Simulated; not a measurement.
Input file for the program:

Input:
```yaml
crystal:
  lattice:
    - [6.5669823289, 0.0, 0.0]
    - [-3.2834911644, 5.687173523, 0.0]
    - [0.0, 0.0, 5.2665104114]
  atoms:
    - { symbol: Mg, position: [0.6666666667, 0.3333333333, 0.0016411528] }
    - { symbol: O, position: [0.6666666667, 0.3333333333, 0.3808900429] }
    - { symbol: Zn, position: [0.8342086063, 0.1657913937, 0.5014609094] }
    - { symbol: O, position: [0.8323160972, 0.1676839028, 0.8830286921] }
    - { symbol: Zn, position: [0.6684172126, 0.8342086063, 0.0014609094] }
    - { symbol: O, position: [0.6646321945, 0.8323160972, 0.3830286921] }
    - { symbol: Zn, position: [0.8342086063, 0.6684172126, 0.5014609094] }
    - { symbol: O, position: [0.8323160972, 0.6646321945, 0.8830286921] }
    - { symbol: Zn, position: [0.1657913937, 0.3315827874, 0.0014609094] }
    - { symbol: O, position: [0.1676839028, 0.3353678055, 0.3830286921] }
    - { symbol: Zn, position: [0.3315827874, 0.1657913937, 0.5014609094] }
    - { symbol: O, position: [0.3353678055, 0.1676839028, 0.8830286921] }
    - { symbol: Zn, position: [0.1657913937, 0.8342086063, 0.0014609094] }
    - { symbol: O, position: [0.1676839028, 0.8323160972, 0.3830286921] }
    - { symbol: Mg, position: [0.3333333333, 0.6666666667, 0.5016411528] }
    - { symbol: O, position: [0.3333333333, 0.6666666667, 0.8808900429] }
kpoints:
  mp_grid: { grid: [5, 5, 5] }
basis: { xc_grid: 2 }
hamiltonian:
  xc: pbe
  pseudopotentials: { paw: { folder: ./paw }, kind: paw }
scf:
  occupations: { method: gaussian, width: 0.01 }
relax:
  f_tol: 0.01
  max_steps: 60
  cell: { stress_tol: 0.015 }
output: { eigenvalues: true }
```

Output (shortened):

```
Pseudopotential: Mg, paw, valence charge 10
Pseudopotential: O, paw, valence charge 6
Pseudopotential: Zn, paw, valence charge 12
Functional definition: PBE
Crystal: 16 atoms, lattice volume = 196.691 Å³
Basis set: ecut = 420 eV, 3797 PW (Γ), exchange–correlation on 90×90×72 points (8 copies of the dense FFT grid, shifted against one another)
Bands: 86, of which v1, the nominal top of the filled ones, is band 70 counted from 1 (69 counted from 0)
Symmetry: 12 space group operations
Space group: P63mc (ITA 186), of the structure as read, at distance tolerance 5.8e-5 Å
k-points: 15 of 125 (time reversal used)
SCF iter   1: F=—  HF=-28312.445547 eV  |F-HF|=—  |Δ(HF+E_count)|=         —  Δρ=1.01e-1  dr2=1.11e1  ethr=3.10e-3  ⟨swp⟩=6.1  Hψ=5475  notcnv=0  defer=4
preconditioner: auto → Resta (q_TF=auto, 2.578 Å⁻¹)
SCF iter   2: F=—  HF=-28309.588530 eV  |F-HF|=—  |Δ(HF+E_count)|=    2.86e0  Δρ=2.71e-2  dr2=1.37e0  ethr=3.10e-3  ⟨swp⟩=2.4  Hψ=2486  notcnv=0  defer=144
SCF iter   3: F=—  HF=-28309.214598 eV  |F-HF|=—  |Δ(HF+E_count)|=   3.74e-1  Δρ=1.86e-2  dr2=6.80e-1  ethr=9.78e-4  ⟨swp⟩=2.0  Hψ=2390  notcnv=0  defer=145
SCF iter   4: F=—  HF=-28309.189110 eV  |F-HF|=—  |Δ(HF+E_count)|=   2.55e-2  Δρ=7.41e-3  dr2=7.97e-2  ethr=4.86e-4  ⟨swp⟩=2.1  Hψ=2051  notcnv=0  defer=145
SCF iter   5: F=—  HF=-28309.210507 eV  |F-HF|=—  |Δ(HF+E_count)|=   2.14e-2  Δρ=1.66e-3  dr2=5.29e-3  ethr=5.69e-5  ⟨swp⟩=3.5  Hψ=2480  notcnv=0  defer=145
SCF iter   6: F=—  HF=-28309.212463 eV  |F-HF|=—  |Δ(HF+E_count)|=   1.96e-3  Δρ=7.74e-4  dr2=8.38e-4  ethr=3.78e-6  ⟨swp⟩=2.0  Hψ=2290  notcnv=0  defer=145
SCF iter   7: F=—  HF=-28309.213487 eV  |F-HF|=—  |Δ(HF+E_count)|=   1.02e-3  Δρ=2.32e-4  dr2=5.51e-5  ethr=5.99e-7  ⟨swp⟩=2.0  Hψ=2074  notcnv=0  defer=145
SCF iter   8: F=—  HF=-28309.213648 eV  |F-HF|=—  |Δ(HF+E_count)|=   1.61e-4  Δρ=4.25e-5  dr2=3.41e-6  ethr=3.94e-8  ⟨swp⟩=2.0  Hψ=2182  notcnv=0  defer=145
SCF iter  10: F=-28309.213652 eV  HF=-28309.213652 eV  |F-HF|=2.59e-8  |Δ(HF+E_count)|=   2.19e-7  Δρ=3.25e-6  dr2=2.21e-8  ethr=7.14e-11  ⟨swp⟩=11.7  Hψ=6933  notcnv=0
SCF 1 converged in 10 iterations: F = -28309.213652 eV  dr2 = 2.21e-8
relax step   1: F+E_penalty+E_count = -28309.21365230 eV  Δ(F+E_penalty+E_count) = +0.000e0 eV  max|allowed force component| = 1.689e-3 eV/Å  Δτ_max = 0.0000 Å  P = +0.002 GPa  Ω = 196.691 Å³  (10 SCF iters, dr2 threshold 1.00e-7 eV, accepted)
Crystal: 16 atoms, lattice volume = 196.691 Å³
iter 1 solved again at ethr=5.07e-8 eV; its pass at ethr=3.10e-3 eV (dr2=7.10e-5 eV) is discarded
SCF iter   1: F=—  HF=-28309.213564 eV  |F-HF|=—  |Δ(HF+E_count)|=         —  Δρ=8.32e-6  dr2=5.42e-8  ethr=5.07e-8  ⟨swp⟩=4.2  Hψ=9542  notcnv=0
preconditioner: auto → Resta (q_TF=auto, 2.578 Å⁻¹)
SCF iter   2: F=—  HF=-28309.213652 eV  |F-HF|=—  |Δ(HF+E_count)|=   8.85e-5  Δρ=4.87e-6  dr2=2.22e-8  ethr=3.87e-11  ⟨swp⟩=3.0  Hψ=3364  notcnv=0
SCF iter   3: F=—  HF=-28309.213652 eV  |F-HF|=—  |Δ(HF+E_count)|=   5.99e-9  Δρ=2.94e-6  dr2=9.99e-9  ethr=1.58e-11  ⟨swp⟩=2.0  Hψ=2340  notcnv=0
SCF iter   4: F=—  HF=-28309.213652 eV  |F-HF|=—  |Δ(HF+E_count)|=   1.20e-8  Δρ=1.41e-6  dr2=2.74e-9  ethr=7.14e-12  ⟨swp⟩=2.0  Hψ=2305  notcnv=0
SCF iter   5: F=—  HF=-28309.213652 eV  |F-HF|=—  |Δ(HF+E_count)|=  4.37e-11  Δρ=1.02e-6  dr2=6.33e-10  ethr=1.95e-12  ⟨swp⟩=2.0  Hψ=2100  notcnv=0
SCF iter   6: F=—  HF=-28309.213652 eV  |F-HF|=—  |Δ(HF+E_count)|=  2.04e-10  Δρ=7.24e-7  dr2=2.98e-10  ethr=1.00e-12  ⟨swp⟩=1.1  Hψ=1366  notcnv=0
SCF iter   7: F=—  HF=-28309.213652 eV  |F-HF|=—  |Δ(HF+E_count)|=  2.04e-10  Δρ=4.08e-7  dr2=9.00e-11  ethr=1.00e-12  ⟨swp⟩=1.0  Hψ=1290  notcnv=0
SCF iter   8: F=-28309.213652 eV  HF=-28309.213652 eV  |F-HF|=1.46e-11  |Δ(HF+E_count)|=  7.28e-11  Δρ=7.74e-8  dr2=4.22e-12  ethr=1.00e-12  ⟨swp⟩=4.1  Hψ=5791  notcnv=0
SCF 2 converged in 8 iterations: F = -28309.213652 eV  dr2 = 4.22e-12
relax step   2: F+E_penalty+E_count = -28309.21365230 eV  Δ(F+E_penalty+E_count) = -4.744e-9 eV  max|allowed force component| = 1.682e-3 eV/Å  Δτ_max = 0.0000 Å  P = +0.002 GPa  Ω = 196.691 Å³  stress off target by 2.23e-3 GPa  SCF on the basis re-selected at …
basis re-selected at this cell: Δ(F+E_penalty+E_count) = -4.744e-9 eV, ΔP = +0.000 GPa vs the last step
the relaxation is at rest under the 12 symmetry operations that the run kept from its start: a minimum is not shown …
SCF converged after 8 iterations
Free energy (F): -28309.213652 eV
Harris-Foulkes:  -28309.213652 eV  (|F-HF|=1.46e-11)
Internal energy: -28309.213652 eV  (E = F + TS)
E sigma→0 (E₀):  -28309.213652 eV
Fermi energy:    6.849347 eV
--- Per-component energies (eV) ---
  E_band       = -536.327415
  E_kinetic    = 2367.372371
  E_local      = -17464.556721  (includes V_loc(G=0)·N_el)
  E_nonlocal   = 5760.407865
  E_hartree    = 6438.382953
  E_xc         = -1093.061474
  E_vxc        = -1101.092731  (∫ρ·V_xc dr)
  E_paw        = -13304.354397  (= ΣΔE_a)
  E_vpaw       = -2975.228568  (= ΣTr[D̂ρ^β])
  E_aug_tail   = 0.004404  (compensation charges beyond the density's cutoff)
  E_ewald      = -11013.408653
  E_smearing   =  0.000000  (= −TS)
  E_closure    = 0.000000  (closes the sum)
  Σ components = -28309.213652   (vs F -28309.213652, Δ=0.00e0)
  [band-id]    e_kinetic+e_local+e_nonlocal+2·e_hartree+e_vxc+e_vpaw+e_augmentation_tail = -536.327475   (vs E_band -536.327415, Δ=-6.01e-5)
--- Forces (eV/Å), atoms counted from 1 ---
  atom   1  Mg     0.00000000     0.00000000     0.00016028
  atom   2  O      0.00000000     0.00000000     0.00013266
  atom   3  Zn     0.00145652    -0.00084092    -0.00008304
  atom   4  O     -0.00109878     0.00063438    -0.00001803
  atom   5  Zn     0.00145652     0.00084092    -0.00008304
  atom   6  O     -0.00109878    -0.00063438    -0.00001803
  atom   7  Zn     0.00000000     0.00168185    -0.00008304
  atom   8  O      0.00000000    -0.00126876    -0.00001803
  atom   9  Zn     0.00000000    -0.00168185    -0.00008304
  atom  10  O      0.00000000     0.00126876    -0.00001803
  atom  11  Zn    -0.00145652    -0.00084092    -0.00008304
  atom  12  O      0.00109878     0.00063438    -0.00001803
  atom  13  Zn    -0.00145652     0.00084092    -0.00008304
  atom  14  O      0.00109878    -0.00063438    -0.00001803
  atom  15  Mg     0.00000000     0.00000000     0.00016028
  atom  16  O      0.00000000     0.00000000     0.00013266
  max |Σ_I F_I| component: 2.06e-5 eV/Å
--- Stress (GPa, compression-positive) ---
        0.002233       0.000000       0.000000
        0.000000       0.002233       0.000000
        0.000000       0.000000       0.001798
  P = ⅓ Tr σ = 0.0021 GPa (0.021 kbar)
--- Band table (eV; the first three rows and the last of 15) ---
  k-point 0: bands = ["-66.5509", "-66.5509", "-33.3171", "-33.3169", "-33.3131", "-33.3131", "-33.3130", "-33.3130", "-11.2176", "-10.5834", "-10.5834", "-10.5387", "-10.5202", "-10.3657", "-10.3657", "-10.3321", "0.9264", "0.9264", "0.9589", "1.0233", …
  k-point 1: bands = ["-66.5509", "-66.5509", "-33.3171", "-33.3170", "-33.3131", "-33.3131", "-33.3130", "-33.3130", "-11.1548", "-10.5967", "-10.5599", "-10.5599", "-10.5106", "-10.3835", "-10.3835", "-10.3492", "0.8626", "0.8626", "0.9333", "0.9333", …
  k-point 2: bands = ["-66.5509", "-66.5509", "-33.3171", "-33.3171", "-33.3131", "-33.3131", "-33.3131", "-33.3131", "-10.9875", "-10.7742", "-10.5009", "-10.5009", "-10.4580", "-10.4333", "-10.4333", "-10.3961", "0.7600", "0.7600", "0.7800", "0.7800", …
  k-point 14: bands = ["-66.5509", "-66.5509", "-33.3171", "-33.3171", "-33.3131", "-33.3131", "-33.3131", "-33.3131", "-10.7393", "-10.7214", "-10.6046", "-10.5834", "-10.5672", "-10.4874", "-10.4204", "-10.3937", "0.7434", "0.7593", "0.8560", "0.8856", …
--- Relaxed structure (1 steps of the walk, 1 accepted, 1 SCFs on fresh bases) ---
  F+E_penalty+E_count = -28309.21365230 eV   max|allowed force component| = 1.682e-3 eV/Å   (the final SCF, on the basis selected at the relaxed cell)
  cell:  # Å, volume = 196.6914 Å³
    - [6.566982328882163, -2.8867494748701752e-11, 0.0]
    - [-3.2834911644160814, 5.687173523029881, 0.0]
    - [0.0, 0.0, 5.2665104114]
  atoms:
    - { symbol: Mg, position: [0.6666666666666667, 0.3333333333333333, 0.0016411527999999997] }
    - { symbol: O, position: [0.6666666666666667, 0.3333333333333333, 0.3808900429] }
    - { symbol: Zn, position: [0.8342086063000002, 0.1657913937, 0.5014609093999999] }
    - { symbol: O, position: [0.8323160972333333, 0.16768390276666667, 0.8830286921] }
    - { symbol: Zn, position: [0.6684172125999999, 0.8342086063, 0.0014609094] }
    - { symbol: O, position: [0.6646321944666665, 0.8323160972333333, 0.3830286921] }
    - { symbol: Zn, position: [0.8342086063, 0.6684172126, 0.5014609093999999] }
    - { symbol: O, position: [0.8323160972333332, 0.6646321944666667, 0.8830286921] }
    - { symbol: Zn, position: [0.1657913937, 0.3315827874, 0.0014609094] }
    - { symbol: O, position: [0.16768390276666667, 0.33536780553333334, 0.3830286921] }
    - { symbol: Zn, position: [0.3315827874, 0.16579139369999998, 0.5014609093999999] }
    - { symbol: O, position: [0.33536780553333334, 0.16768390276666667, 0.8830286921] }
    - { symbol: Zn, position: [0.1657913936999999, 0.8342086062999999, 0.0014609094] }
    - { symbol: O, position: [0.16768390276666664, 0.8323160972333333, 0.3830286921] }
    - { symbol: Mg, position: [0.33333333333333326, 0.6666666666666667, 0.5016411527999999] }
    - { symbol: O, position: [0.33333333333333326, 0.6666666666666667, 0.8808900428999998] }
```

Cost: very roughly 90 core-seconds on shared cores.

Space group P6_3mc. The start of the workflow was typed in or built on a structure type; neither database checked (COD, Materials Project) lists it. Its standing as an ambient phase is unchecked. Symmetry was held in the PBE relaxation; its stability against distortions is not shown here.

Potentials: the earlier of the program's two PAW sets.

The program is a plane-wave DFT code.
